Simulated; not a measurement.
**How far is this SbAsN2 from the hull?**

Method: DFT PBE, scalar-relativistic, plane waves, PAW. Settings: cutoff 420 eV, Γ-centred meshes spaced at most about 0.3 Å⁻¹, and about 0.25 Å⁻¹ or finer for metals (2π included), Gaussian smearing. No spin polarisation.

Formation energies are uncorrected and refer to the elements' standard structures at the same level (N₂ as a molecule).

These are static total energies at zero pressure. These runs have no spin–orbit coupling, which can matter for Sb. The reference form of As is held partly by dispersion forces, which this level lacks.

The competitors are the elements and 1 reference phase of this chemical system (from databases or known types: SbAs), relaxed at the same level; other known phases may be missing.

The candidate was reached from: a relaxed cell, shaken at random and relaxed again.

```
CELL_PARAMETERS angstrom
-1.52030 1.52030 6.79472
1.52030 -1.52030 6.79472
1.52030 1.52030 -6.79472
ATOMIC_POSITIONS crystal
Sb 0.75000 0.25000 0.50000
As 0.50000 0.50000 0.00000
N 0.92178 0.42178 0.50000
N 0.57822 0.07822 0.50000
```

The lowest competing mixture at this composition:

```
 phase    space group             source  share of atoms  ΔE_f (eV/atom)
N₂ gas              -            element          0.5000           0.000
  SbAs  R3m (No. 160)  Materials Project          0.5000          -0.010
```

Q: What are the hull's energy here, the candidate's formation energy and its margin?

A: The hull lies at -0.005 eV/atom, the weighted sum of the last column. The candidate has 0.639 eV/atom, which is 0.64 eV/atom above it. The candidate matches no cell in the subsets of the Crystallography Open Database and the Materials Project at hand. Such a cell could exist only far from equilibrium. It holds Sb–Sb nets (shortest 3.04 Å).
